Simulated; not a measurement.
KPH3O3F — field gradients at the nuclei

The cell is a computed structure from the Materials Project (it need not be an observed phase), taken as it stands.

Space group P2_1/c (No. 14); a = 6.5370, b = 10.9456, c = 7.9277 Å, β = 124.66°.

| site | Wyckoff | site symmetry | x | y | z |
| --- | --- | --- | --- | --- | --- |
| K | 4e | 1 | 0.0652 | 0.3207 | 0.4499 |
| H5 | 4e | 1 | 0.2850 | 0.9475 | 0.7271 |
| H9 | 4e | 1 | 0.2831 | 0.0396 | 0.3793 |
| H13 | 4e | 1 | 0.5897 | 0.2214 | 0.9493 |
| P | 4e | 1 | 0.4044 | 0.0475 | 0.7062 |
| O21 | 4e | 1 | 0.6662 | 0.0105 | 0.7777 |
| O25 | 4e | 1 | 0.2346 | 0.0804 | 0.4688 |
| O29 | 4e | 1 | 0.3844 | 0.1562 | 0.8185 |
| F | 4e | 1 | 0.7508 | 0.2729 | 0.0488 |

One atom of each set is listed.

Method: Kohn–Sham DFT, r2SCAN, plane waves and PAW, scalar-relativistic, 500 eV cutoff, Γ-centred 4×2×3 k-points, Fermi–Dirac smearing 0.02 eV.

Conventions: |V_zz| ≥ |V_yy| ≥ |V_xx|, η = (V_xx − V_yy)/V_zz, C_Q = eQV_zz/h. ν_Q = 3|C_Q|/[2I(2I − 1)].

K-41: I = 3/2, Q = 73.40 mb; ²H: I = 1, Q = 2.858 mb; ¹⁷O: I = 5/2, Q = -25.58 mb. Nuclear quadrupole moments: year-2017 set (Pyykkö).

Question: Which values are expected at the nuclei?

Answer: 

```tsv
site	atoms	first shell	C_Q (MHz)	η	ν_Q (MHz)
K	4	2 F at 2.68–2.78 Å, 5 O at 2.78–3.03 Å	1.24	0.11	0.619
H5	4	1 P at 1.41 Å	0.113	0.00	0.169
H9	4	1 O at 1.03 Å; also 1 O at 1.56 Å	0.140	0.17	0.210
H13	4	1 F at 1.05 Å; also 1 O at 1.34 Å	0.079	0.08	0.118
O21	4	1 P at 1.52 Å; also 1 H at 1.56 Å, 2 K at 2.78–2.83 Å	-4.94	0.31	0.741
O25	4	1 H at 1.03 Å, 1 P at 1.59 Å, angle 116°; also 1 K at 2.82 Å	-6.88	0.77	1.03
O29	4	1 P at 1.54 Å; also 1 H at 1.34 Å, 2 K at 2.82–3.03 Å	-5.25	0.40	0.787
```

At H5, O21 and O29 V_zz points along its bond to P (within 10°) in each case. At H9 V_zz points along its bond to O (within 1°). At H13 V_zz points along its bond to F (within 1°).

P, F have no stable isotope with a ground-state quadrupole moment in the table, so these sites are left out.

The largest force is 0.6 eV/Å, so the atoms aren't at the calculated equilibrium and relaxing them would move these values.

The run behind this (36 atoms in its input) took 3 min (wall time) on one thread of Arm Neoverse V2. Command: `dft run input.yaml --threads 1 --pin off --max-ram 2560MiB --backend cpu --events-out ev --progress --plain --runs-dir out`. The host was shared, and the program was a development build.
